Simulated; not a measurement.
input.yaml:

```yaml
crystal:
  lattice:
    - [4.4984688824, 0.0, 0.0]
    - [0.0, 4.4984688824, 0.0]
    - [0.0, 0.0, 4.4984688824]
  atoms:
    - { symbol: Ra, position: [0.0, 0.0, 0.0] }
    - { symbol: Fe, position: [0.0, 0.5, 0.5], spin: 3.19 }
    - { symbol: Fe, position: [0.5, 0.5, 0.0], spin: 3.19 }
    - { symbol: Fe, position: [0.5, 0.0, 0.5], spin: 3.19 }
basis:
  ecutwfc: 600
  ecutrho_ratio: 5
kpoints:
  mp_grid: { grid: [8, 8, 8] }
hamiltonian:
  xc: pbesol
scf:
  occupations: { method: gaussian, width: 0.05 }
output:
  forces: true
  stress: true
  eigenvalues: true
  populations: true
magnetization:
  spin_polarized: true
```

The structure was built from a prototype; whether the compound forms in it isn't claimed.

What will the run give?

Pressure -10.2 GPa, gap on the mesh zero (metallic), site spin moments Ra -0.07; Fe 2.77 μB (PBEsol, scalar-relativistic).

Output, machine lines left out:

```
Pseudopotentials: kind: paw
Pseudopotential: Ra, paw, valence charge 20, recommended cutoff 540 eV (normal), Ra.paw
Pseudopotential: Fe, paw, valence charge 16, recommended cutoff 420 eV (normal), Fe.paw
Crystal: 4 atoms, lattice volume = 91.032 Å³
Basis set: ecut = 600 eV, 2969 PW (Γ), exchange–correlation on 90×90×90 points (8 copies of the dense FFT grid, shifted against one another)
Bands: 47, of which v1, the nominal top of the filled ones, is band 34 counted from 1 (33 counted from 0)
Symmetry: 48 space group operations
Space group: Pm-3m (ITA 221), of the structure as read, at distance tolerance 4.5e-5 Å
Magnetic group: BNS 221.92 (UNI 1594), of the structure as read, at distance tolerance 4.5e-5 Å
k-points: 35 of 512
Initial density: superposition of atomic densities (chi_scale 0.1, normalization cell, long waves kept (reshape's long-wave potential 0.00 eV rms))
Starting moments: Σ|m| = 9.57 μB on 3 of 4 sites
Initial wavefunctions: pseudopotential atomic-orbital guess
Functional: x = pbesol(κ = 0.804, μ = 0.12346), c = pbesol(β = 0.046)
```

SCF trace (energy estimate counted from the last row):
```tsv
iteration	ΔE (eV)	density residual (eV)	M (μB)
1	-2.028	1.23e1	9.361
2	0.671	1.80e0	9.319
3	0.819	3.90e-1	9.012
4	0.320	1.80e-1	8.368
5	0.139	5.16e-2	8.196
6	2.7e-03	2.74e-3	7.843
7	2.0e-04	7.74e-4	7.832
8	-1.0e-06	5.48e-5	7.845
9	0.000	5.19e-6	7.845
10	0.000	9.28e-7	7.844
11	0.000	2.51e-8	7.845
12	0.000	1.27e-8	7.845
```

```
SCF 1 converged in 12 iterations: F = -28525.875308 eV  dr2 = 1.27e-8
SCF converged after 12 iterations
Magnetization: 7.8447 μB (37.9223 up, 30.0777 down)
Absolute magnetization: 8.8917 μB (∫|ρ↑−ρ↓|, with the PAW one-centre terms)
Per-site moments (μB) at R_I (Å): [(-0.06961, 1.31212), (2.77167, 1.31212), (2.77167, 1.31212), (2.77167, 1.31212)]
Free energy (F): -28525.875308 eV
E sigma→0 (E₀):  -28525.871026 eV
Entropy (-TS):   -0.008564 eV (-2.141 meV/atom)
Fermi energy:    12.315185 eV
--- Forces (eV/Å), atoms counted from 1 ---
  atom   1  Ra     0.00000000     0.00000000     0.00000000
  atom   2  Fe     0.00000000     0.00000000     0.00000000
  atom   3  Fe     0.00000000     0.00000000     0.00000000
  atom   4  Fe     0.00000000     0.00000000     0.00000000
--- Stress (GPa, compression-positive) ---
      -10.181789       0.000000       0.000000
        0.000000     -10.181789       0.000000
        0.000000       0.000000     -10.181789
  P = ⅓ Tr σ = -10.1818 GPa (-101.818 kbar)
--- Band table (eV; the first three rows and the last of 70) ---
  k-point 0 ↑: bands = ["-76.0577", "-76.0550", "-76.0550", "-50.7564", "-50.7564", "-50.7530", "-50.7530", "-50.7530", "-42.2804", "-42.2804", "-42.2804", "-42.2306", "-42.2306", "-42.2306", "-42.2300", "-42.2300", "-42.2300", "-16.9008", "1.2129", "1.2129", "1.2129", "6.6203", "8.6448", "8.6448", "8.8029", "9.0066", "9.0066", "9.0066", "9.7438", "9.7438", "9.7438", "9.9933", "9.9933", "10.5208", "10.6859", "10.6859", "10.6859", "13.6183", "13.6183", "14.6242", "14.6242", "14.6242", "17.6959", "17.6959", "17.6959", "18.3580", "18.3580"]
  k-point 1 ↑: bands = ["-76.0576", "-76.0551", "-76.0550", "-50.7564", "-50.7564", "-50.7530", "-50.7530", "-50.7530", "-42.2803", "-42.2803", "-42.2802", "-42.2309", "-42.2306", "-42.2306", "-42.2301", "-42.2301", "-42.2301", "-16.8980", "1.0886", "1.2130", "1.2130", "6.8373", "8.7165", "8.7469", "8.8557", "9.0339", "9.0654", "9.0654", "9.7155", "9.7636", "9.7636", "9.9694", "9.9888", "10.4886", "10.6079", "10.6079", "10.6860", "13.0033", "13.6384", "14.5290", "14.5290", "14.9890", "17.1797", "17.1797", "17.1836", "18.3540", "19.2484"]
  k-point 2 ↑: bands = ["-76.0573", "-76.0553", "-76.0550", "-50.7564", "-50.7563", "-50.7530", "-50.7530", "-50.7530", "-42.2799", "-42.2799", "-42.2795", "-42.2316", "-42.2309", "-42.2309", "-42.2302", "-42.2302", "-42.2301", "-16.8915", "0.8175", "1.2134", "1.2134", "7.3809", "8.8607", "8.9147", "9.1117", "9.1247", "9.2324", "9.2324", "9.6354", "9.8149", "9.8149", "9.9079", "9.9678", "10.3981", "10.4044", "10.4044", "10.6862", "11.9359", "13.7021", "14.1978", "14.1978", "15.6629", "16.2707", "17.0187", "17.0187", "18.3442", "20.4439"]
  k-point 34 ↓: bands = ["-72.9797", "-72.9797", "-72.9797", "-50.7589", "-50.7589", "-50.7581", "-50.7581", "-50.7581", "-39.2699", "-39.2699", "-39.2699", "-39.2498", "-39.2498", "-39.2498", "-39.1959", "-39.1672", "-39.1672", "-16.8788", "0.7220", "0.7220", "0.7220", "9.4411", "9.4411", "9.4411", "11.4583", "11.5769", "11.8800", "11.8800", "11.8800", "12.5719", "12.5719", "12.5719", "12.6321", "12.6321", "13.0139", "13.0139", "13.0139", "14.1788", "14.1788", "14.1788", "14.9515", "14.9515", "14.9515", "19.8181", "19.8181", "20.5110", "20.7042"]
--- Löwdin populations: 4 sites ---
  site symbol       q [e]    m [muB]
     0     Ra     18.8623     0.0095
     1     Fe     15.9300     2.7896
     2     Fe     15.9300     2.7896
     3     Fe     15.9300     2.7896
```

For elements this heavy, spin–orbit coupling would shift levels and gaps; it isn't included here. Site moments are of spin, integrated over atomic spheres. No antiparallel order was tried.

Time and hardware: of two timed runs behind this (inputs of 4 atoms), the shorter took 16 s of wall time and the longer 31 s, on 4 threads (processor not recorded). Of these: PBEsol single point, 16 s. The program was a development build.
